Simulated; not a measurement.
## Computed properties of TiAl$_{2}$

TiAl2:
```yaml
crystal:
  lattice:
    - [0.00000, 4.05662, 4.63996]
    - [2.58628, 0.00000, 4.63996]
    - [2.58628, 4.05662, 0.00000]
  atoms:
    - { symbol: Al, position: [0.08384, 0.41616, 0.08384] }
    - { symbol: Al, position: [0.41616, 0.08384, 0.41616] }
    - { symbol: Al, position: [0.16616, 0.83384, 0.16616] }
    - { symbol: Al, position: [0.83384, 0.16616, 0.83384] }
    - { symbol: Ti, position: [0.75000, 0.75000, 0.75000] }
    - { symbol: Ti, position: [0.50000, 0.50000, 0.50000] }
```

Space group Fddd (No. 70); conventional cell a = 5.1726 Å, b = 8.1132 Å, c = 9.2799 Å, α = 90.00°, β = 90.00°, γ = 90.00°.

Method: DFT-PBEsol with PAW potentials. The cell and atoms are relaxed at this level. Other levels are named where they apply.

Cell and energy:

- Volume per atom: 16.23 Å³
- Density: 3.47 g/cm³
- Formation energy from the elements (no fitted shifts): -0.16 eV/atom

Electronic structure:

- Electronic character: metallic (no gap)
- Density of states at the Fermi level: 0.97 states/eV per atom (mean over ±0.08 eV)

Mechanics:

- Bulk modulus (Birch–Murnaghan fit): 102 GPa
- Pressure derivative B′: 4.2

Phonons:

- Highest zone-centre frequency: 327 cm⁻¹
- Zone-centre stability: unstable, softest mode 95i cm⁻¹

The start of the workflow was typed in or built on a structure type; neither database checked (COD, Materials Project) lists it. COD files the formula under space group No. 65. Its standing as an ambient phase is unchecked. Symmetry was held in the PBEsol relaxation. The run is not spin-polarised. As this level gives no gap, phonon frequencies hold no LO–TO term and depend on the k-mesh and smearing (Fermi–Dirac, 0.1 eV here). Axis ratios of metals converge slowly with the k-mesh, so a and c are less sure than the volume. The references are the lowest solids computed at this level, not always the standard phases.

Potentials: the earlier of the program's two PAW sets. The files were generated under PBE; for other functionals the program regenerates the frozen cores, and for LDA and PBEsol the local potential too.
